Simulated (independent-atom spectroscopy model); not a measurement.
Calculated thin-foil intensities (RBEB ionisation, xraylib yields and rates) for an ideal detector. Only a fixed set of main lines is modelled (Kα, Kβ; from Sc Lℓ, Lη, Lα, Lβ1-4,6,15, Lγ1-3; from Gd Mα and Mβ, which are rough), and Siegbahn partners within 80 eV are merged at their weighted mean. Lines under 0.5 % are left out. Conditions: 120 keV beam, spectrum up to 10 keV.

Question: Which composition gives this spectrum?

| energy (keV) | relative intensity |
| --- | --- |
| 1.037 | 2.8 |
| 1.068 | 1.1 |
| 1.188 | 56.5 |
| 1.219 | 23.9 |
| 1.291 | 3.1 |
| 2.016 | 3.8 |
| 2.120 | 1.1 |
| 2.293 | 100.0 |
| 2.395 | 35.9 |
| 2.458 | 0.65 |
| 2.467 | 7.9 |
| 2.518 | 3.4 |
| 2.623 | 1.2 |
| 2.831 | 1.2 |
| 9.876 | 42.4 |

In this model the signal per atom, relative to the largest, is 0.941 for the peak at 1.188, 1.00 for the peak at 2.293.

A. Ge₂Mo₅
B. Ge₃Mo₅
C. GeMo₃
D. Ge₂Mo

Answer: B. Assignments: 1.037 Ge Lℓ, 1.068 Ge Lη, 1.188 Ge Lα1,2, 1.219 Ge Lβ1, 1.291 Ge Lβ3,4, 2.016 Mo Lℓ, 2.120 Mo Lη, 2.293 Mo Lα1,2, 2.395 Mo Lβ1, 2.458 Mo Lβ6, 2.467 Mo Lβ3,4, 2.518 Mo Lβ2,15, 2.623 Mo Lγ1, 2.831 Mo Lγ2,3, 9.876 Ge Kα1,2. Intensity over signal per atom gives Ge 56.5/0.941 ≈ 60, Mo 100.0/1.00 ≈ 100, in the ratio 3 : 5.
